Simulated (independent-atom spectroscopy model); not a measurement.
X-ray fluorescence of Ba₃WN₃

Material: Ba₃WN₃, density 6.008 g/cm³ (from a DFT-relaxed cell). Simulated primary fluorescence of a thick homogeneous sample (Sherman equation, xraylib cascade cross sections); no secondary enhancement or detector response. Only a fixed set of main lines is modelled (Kα, Kβ; from Sc Lℓ, Lη, Lα, Lβ1-4,6,15, Lγ1-3; from Gd Mα and Mβ, which are rough), and Siegbahn partners within 80 eV are merged at their weighted mean. Lines under 1 keV or 0.3 % are left out.

Conditions: 17.479 keV photons, incidence 90°, take-off 30° from the surface.

| energy (keV) | assignment | relative intensity | depth (μm) |
| --- | --- | --- | --- |
| 1.773 | W Mα1,2 | 1.8 | 0.35 |
| 1.834 | W Mβ | 0.62 | 0.34 |
| 3.954 | Ba Lℓ | 0.63 | 1.4 |
| 4.331 | Ba Lη | 0.33 | 1.7 |
| 4.465 | Ba Lα1,2 | 21.7 | 1.9 |
| 4.827 | Ba Lβ1 | 15.3 | 2.2 |
| 4.897 | Ba Lβ3,4 | 9.2 | 2.3 |
| 5.157 | Ba Lβ2,15 | 4.8 | 2.6 |
| 5.531 | Ba Lγ1 | 1.8 | 1.7 |
| 5.804 | Ba Lγ2,3 | 1.4 | 1.5 |
| 7.387 | W Lℓ | 3.5 | 2.4 |
| 8.391 | W Lα1,2 | 100.0 | 3.2 |
| 8.724 | W Lη | 2.0 | 3.5 |
| 9.525 | W Lβ4 | 11.3 | 4.3 |
| 9.612 | W Lβ6 | 1.5 | 4.3 |
| 9.672 | W Lβ1 | 93.1 | 4.4 |
| 9.819 | W Lβ3 | 15.1 | 4.6 |
| 9.960 | W Lβ2,15 | 26.1 | 4.7 |
| 11.285 | W Lγ1 | 19.7 | 5.0 |
| 11.646 | W Lγ2,3 | 7.3 | 4.8 |

The depth is the 1/e sampling depth of each line in this geometry.

No peak is listed for N: its lines are not excited, lie outside the range or fall under the cut.
